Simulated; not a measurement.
# Is this LaZn₅ structure a true minimum?

It was reached by relaxing an invented guess, and it needn't be the stable form of this composition.

Method: DFT PBE, scalar-relativistic, plane waves, PAW. Cutoff 420 eV; k points 12×12×6 on the computed 6-atom cell (Γ-centred); Gaussian smearing, width 0.10 eV; no spin polarisation.

The cell below (6 atoms, space group P6/mmm (No. 191)) is relaxed within its symmetry.

```
CELL_PARAMETERS angstrom
4.33035 0.00000 0.00000
-2.16518 3.75020 0.00000
0.00000 0.00000 7.12106
ATOMIC_POSITIONS crystal
La 0.00000 0.00000 0.00000
Zn 0.33333 0.66667 0.69714
Zn 0.66667 0.33333 0.69714
Zn 0.33333 0.66667 0.30286
Zn 0.66667 0.33333 0.30286
Zn 0.00000 0.00000 0.50000
```

For the test a repeat of it with 12 atoms (edges 4.33, 7.12, 7.50 Å) was strained at random (σ = 1.5 % a component), the atoms were moved at random (σ = 0.15 Å), and all was relaxed again on a coarse 6×4×4 mesh (in the run’s order of axes) with 0.20 eV smearing, with no symmetry imposed.

Question: Is the structure stable against such a distortion?

Answer: It returns, within 1 meV/atom of the unmoved cell on that mesh and with the same symmetry when read at 0.1 Å (Pmmn at 0.01 Å, so small strains and shifts remain). So it is stable against the distortions that fit this cell and that this random move excites. Modes that don't fit the cell aren't tested.

Wall times, where recorded: PBE single point (12 atoms), 14 s; PBE cell relaxation (2 runs, 6 to 12 atoms), 29 s to 3.4 min each. They ran on one thread of AMD EPYC 9R45 (Zen 5). Launch command: `dft run input.yaml --threads 1 --pin off --max-ram 2560MiB --backend cpu --events-out ev --progress --plain --runs-dir out`. This isn't a like-for-like benchmark. The hosts were shared, so the times are rough. The program was a development build.
